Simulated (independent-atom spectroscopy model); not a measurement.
Microprobe k-ratios of Li₂ZrN₂

Material: Li₂ZrN₂, density 4.371 g/cm³ (from a DFT-relaxed cell). k-ratios are calculated against notional pure-element standards by Monte Carlo with 8000 tracks; absorption is included, secondary fluorescence is not, and H to Be give no line. Absorption of lines under 1 keV comes from tables that are poor there, so their k-ratios are uncertain by tens of per cent; lines near an edge of the matrix are ill-defined too.

Beam 5 keV at normal incidence, take-off angle 40°.

| line | mass share (%) | k-ratio | k / mass fraction | escaping fraction | mean depth (nm) |
| --- | --- | --- | --- | --- | --- |
| Zr Lα | 68.5 | 0.572 | 0.83 | 0.98 | 51 |
| N Kα | 21.0 | 0.152 | 0.72 | 0.51 | 70 |

Run: 0.26 s of CPU time on 1 thread of Intel(R) Xeon(R) Processor @ 2.60GHz (shared host), peak memory 0.87 GiB. The time includes the standards where they had not yet been cached.
